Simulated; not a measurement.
Al2TlSe4Br: settings compared

The command:

```bash
dft run input.yaml --threads 1 --pin off --max-ram 2560MiB --backend cpu --events-out ev --progress --plain --runs-dir out
```

The input file (plane waves):

```yaml
crystal:
  lattice:
    - [-0.073689, -0.03005, 6.472288]
    - [4.143601, -4.166621, 3.208094]
    - [4.187079, 4.13641, -3.302824]
  atoms:
    - { symbol: Br, position: [0.211059, 0.02241, 0.976391] }
    - { symbol: Tl, position: [0.747691, 0.001855, 0.021418] }
    - { symbol: Se, position: [0.627269, 0.495496, 0.792926] }
    - { symbol: Se, position: [0.181504, 0.159923, 0.497661] }
    - { symbol: Se, position: [0.335234, 0.506167, 0.170631] }
    - { symbol: Se, position: [0.831927, 0.832893, 0.478529] }
    - { symbol: Al, position: [0.730908, 0.508892, 0.494252] }
    - { symbol: Al, position: [0.269906, 0.481714, 0.502225] }
kpoints:
  mp_grid: { grid: [4, 3, 3], shift: [0.5, 0.0, 0.0] }
magnetization:
  spin_polarized: true
scf:
  occupations: { method: fermi_dirac }
hamiltonian:
  pseudopotentials: { kind: paw }
  xc: pbe
total_charge: -1
basis:
  ecutwfc: 420
output:
  forces: true
  stress: true
  eigenvalues: true
```

Origin of the cell: a cell with a point defect, so it need not be a known compound.

The smearing width isn't typed, so it takes its default of 0.1 eV.

Output of this run (shortened):

```
SCF iter   1: F=—  HF=-37178.789308 eV  Δρ=1.96e-2  dr2=4.76e0  dr2_m=0.00e0  M=0.000 μB ∫|m|=0.000 μB
SCF iter   2: F=—  HF=-37178.000786 eV  Δρ=1.46e-2  dr2=2.62e0  dr2_m=0.00e0  M=0.000 μB ∫|m|=0.000 μB  defer=34
SCF iter   3: F=—  HF=-37174.849090 eV  Δρ=1.16e-2  dr2=5.05e-1  dr2_m=1.83e-1  M=2.402 μB ∫|m|=2.443 μB  defer=34
SCF iter   4: F=—  HF=-37176.903721 eV  Δρ=6.01e-3  dr2=1.34e-1  dr2_m=5.31e-2  M=0.800 μB ∫|m|=0.867 μB  defer=52
SCF iter   5: F=—  HF=-37176.947900 eV  Δρ=3.36e-3  dr2=6.26e-2  dr2_m=1.56e-2  M=0.602 μB ∫|m|=0.653 μB  defer=46
[… 4 lines left out …]
SCF iter  10: F=—  HF=-37176.966807 eV  Δρ=5.89e-5  dr2=5.92e-5  dr2_m=0.00e0  M=0.000 μB ∫|m|=0.000 μB  defer=3
SCF iter  11: F=—  HF=-37176.966769 eV  Δρ=1.70e-5  dr2=6.07e-6  dr2_m=0.00e0  M=0.000 μB ∫|m|=0.000 μB  defer=3
SCF iter  12: F=—  HF=-37176.966771 eV  Δρ=5.44e-6  dr2=8.52e-7  dr2_m=0.00e0  M=0.000 μB ∫|m|=0.000 μB  defer=3
SCF iter  13: F=—  HF=-37176.966771 eV  Δρ=2.92e-6  dr2=2.68e-7  dr2_m=0.00e0  M=0.000 μB ∫|m|=0.000 μB  defer=3
SCF iter  14: F=-37176.966771 eV  HF=-37176.966771 eV  Δρ=1.20e-6  dr2=2.82e-8  dr2_m=0.00e0  M=0.000 μB ∫|m|=0.000 μB
SCF 1 converged in 14 iterations: F = -37176.966771 eV  dr2 = 2.82e-8
SCF converged after 14 iterations
Magnetization: 0.0000 μB (45.5000 up, 45.5000 down)
Absolute magnetization: 0.0000 μB (∫|ρ↑−ρ↓|)
Spin contamination: 0.0000 ħ² per cell (⟨S²⟩ above its minimum at these occupations)
Per-site moments (μB) at R_I (Å): [(0.0, 1.332096), (0.0, 1.332096), (0.0, 0.903341), (0.0, 1.018162), (0.0, 0.990913), (0.0, 1.065142), (0.0, 0.990913), (0.0, 0.903341)]
Free energy (F): -37176.966771 eV
Harris-Foulkes:  -37176.966771 eV  (|F-HF|=1.76e-8)
Internal energy: -37176.825249 eV  (E = F + TS)
E sigma→0 (E₀):  -37176.896010 eV
Entropy (-TS):   -0.141522 eV (-17.690 meV/atom)
Fermi energy:    5.291535 eV
--- Per-component energies (eV) ---
  E_band       = -1691.369948
  E_kinetic    = 991.943231
  E_local      = -12161.178495  (includes V_loc(G=0)·N_el)
  E_nonlocal   = -1974.861653
  E_hartree    = 5783.722497
  E_xc         = -998.302673
  E_vxc        = -704.519045  (∫ρ·V_xc dr)
  E_paw        = -20987.368275  (= ΣΔE_a)
  E_vpaw       = 589.808130  (= ΣTr[D̂ρ^β])
  E_aug_tail   = -0.002340  (compensation charges beyond the density's cutoff)
  E_ewald      = -7830.777540
  E_smearing   = -0.141522  (= −TS)
  E_deformation_potential = -11.456352  (in the stress; not in F)
[… 5 lines left out …]
  atom   4  Se     1.021177    -1.037698    -0.489238
  atom   5  Se     0.306246     0.479032    -0.241715
  atom   6  Se    -1.014289     1.391768    -0.223450
  atom   7  Al    -0.135740    -0.017449     0.873865
  atom   8  Al    -1.323410    -1.792589    -1.775996
  max |Σ_I F_I| component: 2.72e-5 eV/Å
--- Stress (GPa, compression-positive) ---
       -0.331563       2.529566       2.288599
        2.529574      -0.629177       1.573306
        2.288599       1.573293      -2.504476
  P = ⅓ Tr σ = -1.1551 GPa (-11.551 kbar)
```

The same input was run again with these changes:

1. `scf.mixing.preconditioner` default → kerker_dos
2. `scf.mixing.preconditioner` default → resta; `scf.occupations.method` fermi_dirac → gaussian; `scf.occupations.width` default → 0.1
3. `hamiltonian.xc` pbe → revpbe; `scf.occupations.method` fermi_dirac → gaussian; `scf.occupations.width` default → 0.1
4. `total_charge` -1 → 10; `scf.max_iter` default → 75

```
 run        end  SCF iterations  P (GPa)  max force component (eV/Å)  moment (μB)  ΔE(σ→0) (meV/atom)
base  converged              14        –                       1.803         0.00                   0
   1  converged              14        –                       1.803         0.00                0.00
   2  converged              17        –                       1.795         0.00                0.37
   3  converged              16        –                       1.826         0.00                   –
   4  converged              28        –                       3.005         3.07                   –
```

Energies are compared only where functional, datasets, charge and starting cell are the same.

Not properties of the system: run 4 (a charge that the system can't hold).

Caveats of the base run: charged cell with a uniform background, whose pressure depends on convention; no moments, though an odd count or open d shells may carry them; no spin-orbit coupling, though heavy elements are present; spin is on but no moment was typed; the k mesh is coarse if the cell is a metal.

Run 3: forces of this functional can be a tenth off on datasets made under PBE.
Run 4: one start, so the magnetic state may not be the lowest.

The base run took 35 s on 1 thread of Arm Neoverse V2, with other jobs on the host, peak memory 0.66 GiB, from the program's own first density.
